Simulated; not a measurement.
Monolayer ScN$_{4}$Si$_{2}$ (MA2Z4 (octahedral core, outer Z over the far inner Z)-type, P-3m1 in the vacuum cell, 7 atoms) under equal strain ε along x and y, atoms relaxed, PBE (plane waves, PAW). Strained cells keep size and symmetry, so buckling is not allowed; words on stability below refer to the unstrained layer.

```csv
ε (%),tension xx (N/m)
-4,-24.43
-2,-11.21
0,0.00
2,8.99
4,?
```

Problem. Fit the shown tensions and predict the withheld one.

Solution. A parabola gives σ = -0.03 + 504.5ε + (-2644)ε² N/m, whose slope estimates C11 + C12. At ε = 0.04 that is 15.92 N/m. The run itself gave 15.66 N/m.

The layer was typed in or built on a layer type; whether it exists free-standing was not checked. The PBE relaxation kept the symmetry of its start; whether a distortion lowers the energy is not shown. The workflow began spin-polarised and lost its moments. The tensions are those of the non-magnetic layer.

Potentials: the later of the program's two PAW sets.
